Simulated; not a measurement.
LaP₂Pd₂:
```
LaP2Pd2
1.0
   -2.10931     2.10931     5.00212
    2.10931    -2.10931     5.00212
    2.10931     2.10931    -5.00212
La P Pd
1 2 2
Cartesian
  0.00000   0.00000   0.00000
  0.00000   0.00000   3.86450
  0.00000   0.00000   6.13974
  0.00000   2.10931   2.50106
  2.10931   0.00000   2.50106
```

Relaxed with PBE.

**Question.** Map the electron localisation function on the plane through (0.000, 0.000, 0.000) spanned by u = [1, 1, 0] and v = [1, 0, 1] in lattice vectors, from PBE in a plane-wave PAW code.

**Answer.** x is the fraction of u, y of v (the angle between them is 90°; rows are the nearest grid lines); atoms in the plane: La at (0.00, 0.00), P at (0.39, 0.00), P at (0.61, 0.00), Pd at (0.25, 0.50), Pd at (0.75, 0.50).
```
y \ x   0.000  0.100  0.175  0.275  0.375  0.450  0.550  0.625  0.725  0.825  0.900   1.00
------  -----  -----  -----  -----  -----  -----  -----  -----  -----  -----  -----  -----
1.00    0.001  0.771  0.056  0.497  0.000  0.635  0.635  0.000  0.497  0.056  0.771  0.001
0.905   0.354  0.686  0.085  0.467  0.165  0.709  0.709  0.165  0.467  0.085  0.686  0.354
0.857   0.753  0.525  0.131  0.388  0.702  0.726  0.726  0.702  0.388  0.131  0.525  0.753
0.762   0.782  0.158  0.249  0.208  0.773  0.624  0.624  0.773  0.208  0.249  0.158  0.782
0.714   0.479  0.126  0.265  0.305  0.583  0.505  0.505  0.583  0.305  0.265  0.126  0.479
0.619   0.058  0.206  0.386  0.538  0.247  0.241  0.241  0.247  0.538  0.386  0.206  0.058
0.524   0.066  0.239  0.494  0.368  0.221  0.144  0.144  0.221  0.368  0.494  0.239  0.066
0.476   0.066  0.239  0.494  0.368  0.221  0.144  0.144  0.221  0.368  0.494  0.239  0.066
0.381   0.058  0.206  0.386  0.538  0.247  0.241  0.241  0.247  0.538  0.386  0.206  0.058
0.286   0.479  0.126  0.265  0.305  0.583  0.505  0.505  0.583  0.305  0.265  0.126  0.479
0.238   0.782  0.158  0.249  0.208  0.773  0.624  0.624  0.773  0.208  0.249  0.158  0.782
0.143   0.753  0.525  0.131  0.388  0.702  0.726  0.726  0.702  0.388  0.131  0.525  0.753
0.0952  0.354  0.686  0.085  0.467  0.165  0.709  0.709  0.165  0.467  0.085  0.686  0.354
0.000   0.001  0.771  0.056  0.497  0.000  0.635  0.635  0.000  0.497  0.056  0.771  0.001
```

The density is the valence pseudo-density with augmentation charge, so density and ELF within about 1 Å of a nucleus are not all-electron values.

Space group I4/mmm. The first step of the workflow began from a Materials Project structure, measured or hypothetical; the Crystallography Open Database copy checked does not list it. Its standing as an ambient phase is unchecked. The cell was relaxed with PBE under the symmetry of its start; of distortions, only those at the zone centre were tested. No spin polarisation was allowed. Spin–orbit coupling is left out wherever it is not named.

Potentials: the later of the program's two PAW sets.
